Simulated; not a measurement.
Mo2N:
```xyz
6
Lattice="-2.0955 2.0955 3.9536 2.0955 -2.0955 3.9536 2.0955 2.0955 -3.9536" Properties=species:S:1:pos:R:3 pbc="T T T"
Mo     0.0000     2.0955     3.8683
Mo     0.0000     0.0000     1.8915
Mo     0.0000     0.0000     6.0157
Mo     0.0000     2.0955     0.0853
N      2.0955     0.0000     1.9768
N      0.0000     0.0000     3.9536
```

Relaxed with LDA.

Decompose the optical modes at the zone centre into irreducible representations, and say which are infrared and Raman allowed.

Point group 4/mmm: Γ_opt = A1g + A2u + 2B1g + B2u + 3Eg + 2Eu. Infrared: A2u, Eu. Raman: A1g, B1g, Eg.

Assign frequencies (DFPT, LDA in a plane-wave PAW code).

B1g 24i, Eg 123, Eu 174, Eg 180, A1g 222, B2u 230, Eu 418, Eg 437, B1g 618, A2u 654 cm⁻¹.

Subscripts of B labels follow the axes of the standard setting.

Space group I4_1/amd (anti-anatase). The first step of the workflow began from a Materials Project structure, measured or hypothetical; the Crystallography Open Database files this formula in space group No. 141, but the cells were not matched. Whether it is the stable phase at ambient conditions was not checked. Symmetry was held in the LDA relaxation; of distortions, only those at the zone centre were tested, and some modes there are weakly imaginary. The run is not spin-polarised. As this level gives no gap, phonon frequencies hold no LO–TO term and depend on the k-mesh and smearing (Fermi–Dirac, 0.1 eV here).

Potentials: the earlier of the program's two PAW sets. The files were generated under PBE; for other functionals the program regenerates the frozen cores, and for LDA and PBEsol the local potential too.
